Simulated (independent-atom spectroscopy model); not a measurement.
## Er₃Co₂Ge₄: electron backscattering and penetration

Material: Er₃Co₂Ge₄, density 9.315 g/cm³ (from a DFT-relaxed cell). Monte Carlo simulation with 6000 electron tracks, free-atom Dirac elastic cross sections and the Joy-Luo stopping power; no straggling, secondaries or channelling.

Input settings:

```yaml
task: "sem"
elements: ["Er", "Co", "Ge"]
counts: [3, 2, 4]
density: 9.315   # g/cm^3
beam_energy: [10, 20, 30]   # keV
tilt: 0   # deg
```

Beam tilt 0° from the normal.

| beam (keV) | backscatter coefficient | mean exit energy / beam energy | depth holding 99 % of tracks (nm) | median deposition depth (nm) | radius holding 90 % of exits (nm) |
| --- | --- | --- | --- | --- | --- |
| 10 | 0.39 | 0.73 | 350 | 100 | 180 |
| 20 | 0.39 | 0.73 | 1000 | 310 | 560 |
| 30 | 0.39 | 0.74 | 2000 | 590 | 1100 |

Run: 2.1 s of CPU time on 1 thread of Intel(R) Xeon(R) Processor @ 2.60GHz (shared host), peak memory 0.87 GiB.
